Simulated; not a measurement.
The relaxed structure here is a generated cell of Nb: the first start was made by placing the elements on the sites of a structure type, and the end was not matched to a known phase here, so it may be hypothetical. Known forms of Nb include space group No. 229.

The end point of a relaxation of Nb. Space group Pa-3 (No. 205). All values below come from r2SCAN (plane waves to 500 eV, PAW, scalar-relativistic).

```xyz
8
Lattice="5.2907 0.0000 0.0000 0.0000 5.2907 0.0000 0.0000 0.0000 5.2907" Properties=species:S:1:pos:R:3 pbc="T T T"
Nb     0.8748     0.8748     0.8748
Nb     3.5202     1.7705     4.4159
Nb     4.4159     3.5202     1.7705
Nb     1.7705     4.4159     3.5202
Nb     4.4159     4.4159     4.4159
Nb     1.7705     3.5202     0.8748
Nb     0.8748     1.7705     3.5202
Nb     3.5202     0.8748     1.7705
```

- Volume per atom = 18.51 Å³
- Band gap = zero (metallic)
- Density of states at the Fermi level = about 1.1 states/eV/atom (0.05 eV Fermi–Dirac broadening, 9×9×9 k-mesh)
- Shortest distances = Nb–Nb 2.79 Å
- k-mesh = 9×9×9

Band energies at high-symmetry points (eV from the Fermi level; labels of this space group; no spin-orbit coupling), from −5 eV up to 1.1 eV:

```csv
point,energies
Γ,-3.17 -3.17 -3.17 -2.98 -2.98 -2.98 -1.99 -1.99 -1.99 -1.69 -1.69 -1.69 -0.46 -0.46 -0.46 -0.46 -0.45 -0.45 -0.44 -0.44 0.01 0.01 0.01 0.25
X,-4.69 -4.69 -3.65 -3.65 -3.06 -3.06 -2.54 -2.54 -1.80 -1.80 -1.66 -1.66 -1.47 -1.47 -1.35 -1.35 -0.67 -0.67 0.29 0.29 0.51 0.51 0.52 0.52
M,-3.66 -3.66 -3.66 -3.66 -3.19 -3.19 -3.19 -3.19 -2.21 -2.21 -2.21 -2.21 -1.16 -1.16 -1.16 -1.16 -0.29 -0.29 -0.29 -0.29 0.41 0.41 0.41 0.41
R,-3.11 -3.11 -3.11 -3.11 -3.09 -3.09 -3.09 -3.09 -2.73 -2.73 -2.73 -2.73 -1.14 -1.14 -1.14 -1.14 -0.44 -0.44 -0.44 -0.44 -0.42 -0.42 -0.42 -0.42
X1,-4.69 -4.69 -3.65 -3.65 -3.06 -3.06 -2.54 -2.54 -1.80 -1.80 -1.66 -1.66 -1.47 -1.47 -1.35 -1.35 -0.67 -0.67 0.29 0.29 0.51 0.51 0.52 0.52
```

No spin polarisation in the result.

The run could not lose the symmetry of its start: the end is stationary, and may be a saddle point rather than a minimum.
